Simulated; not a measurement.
CF4 on a (001) slab of Zr (P6_3/mmc (No. 194)), 4 planes, outer planes Zr (top) and Zr (bottom), 1 a cell of 35.2 Å², relaxed and still whole (its atoms last):

```xyz
21
Lattice="6.3710 0.0000 0.0000 -3.1855 5.5175 0.0000 0.0000 0.0000 27.8671" Properties=species:S:1:pos:R:3 pbc="T T T"
Zr    1.5928    0.9196    8.0000
Zr    0.0000    3.6783    8.0000
Zr    4.7783    0.9196    8.0000
Zr    3.1855    3.6783    8.0000
Zr    0.0000    1.8392   10.5550
Zr   -1.5928    4.5979   10.5550
Zr    3.1855    1.8392   10.5550
Zr    1.5928    4.5979   10.5550
Zr    1.5934    0.9189   13.1896
Zr    0.0004    3.6790   13.1899
Zr    4.7775    0.9194   13.1900
Zr    3.1856    3.6783   13.1898
Zr    0.0003    1.8392   15.6282
Zr   -1.5931    4.5970   15.6313
Zr    3.1847    1.8398   15.6315
Zr    1.5941    4.5979   15.6318
F    -0.8399    4.5812   19.4702
C     0.0207    5.5059   19.9086
F     1.2470    5.2259   19.4548
F    -0.3549    6.7109   19.4673
F     0.0308    5.5054   21.2449
```

All numbers below come from an electronic-structure code, DFT PBE+D3(BJ), scalar-relativistic, plane waves, PAW. Plane waves to 420 eV, a k mesh through Γ of 4×4×1 on the computed 21-atom cell and Gaussian smearing (0.10 eV); no spin polarisation. The cell repeats along c with a dipole correction in the vacuum.

It binds with 0.14 eV a molecule against the clean slab and the free molecule (no zero-point or thermal terms); its shortest contact is F–Zr 3.89 Å. Take first-order desorption with no barrier to adsorption, no reaction on the face and an assumed prefactor of 10^13 s⁻¹.

(1) How long does a molecule stay at 473 K?

(2) Where does its peak lie in a desorption experiment heated at 1 K/s?

(3) Is this physisorption or chemisorption?

Answers

(1) τ = ν⁻¹·exp(E/k_BT) with k_BT = 0.0408 eV: E/k_BT = 3.4, so τ ≈ 3×10^-12 s. At about one hit a site a second (10⁻⁶ mbar) the coverage is near τ × 1 s⁻¹, so a layer needs more than atmospheric pressure.

(2) The peak obeys E/(k_B·T_p²) = (ν/β)·exp(−E/k_BT_p). Solving gives T_p ≈ 53 K (E/k_BT_p = 30.5). An error of 0.1 eV in E moves it by about 38 K, and larger molecules have larger prefactors, which lowers it.

(3) The tightest contact, F–Zr 3.89 Å, is 1.68 times the sum of covalent radii, and deformation and lateral interaction add up to 0.00 eV; about 0.01 e cross the plane between them. This is physisorption.

Wall-clock times, where recorded: PBE+D3(BJ) cell relaxation (2 atoms), 22 s; PBE+D3(BJ) single point (3 runs, 5 to 21 atoms), 6.5 to 58 s each; PBE+D3(BJ) relaxation (4 runs, 5 to 21 atoms), 12 s to 23 min each. They ran on 4 threads of various AMD EPYC, Arm Neoverse and Intel Xeon processors. Launch command of the longest: `dft run input.yaml --threads 4 --pin off --max-ram 10240MiB --backend cpu --events-out ev --progress --plain --runs-dir out`. The times give a sense of scale, and aren't a controlled comparison. The hosts were shared, and the program was a development build.
